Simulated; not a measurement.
Task: SiSe2 in space group Ibam (No. 72; Se on 8j, Si on 4a) is relaxed with the unnamed program at the LDA level (PAW). What lattice parameters of the conventional cell result?

Result: a = 6.079 Å, b = 8.824 Å, c = 5.807 Å.

Task: Give the free coordinates with the occupied sites.

Result: In one choice of origin and axes:

| atom | site | symmetry | x | y | z |
|---|---|---|---|---|---|
| Se | 8j | ..m | 0.2154 | 0.1324 | 0.0000 |
| Si | 4a | 222 | 0.0000 | 0.0000 | 0.2500 |

Task: Is it a metal or does it have a gap at this level?

Result: A gap of 1.36 eV, indirect.

The cell was relaxed with LDA under the symmetry of its start. A crystal of weakly bound chains computed without a dispersion correction: the cell and the soft elastic constants depend strongly on that. Scalar-relativistic: spin–orbit coupling is off unless named, which matters more the heavier the elements.

Potentials: the later of the program's two PAW sets.
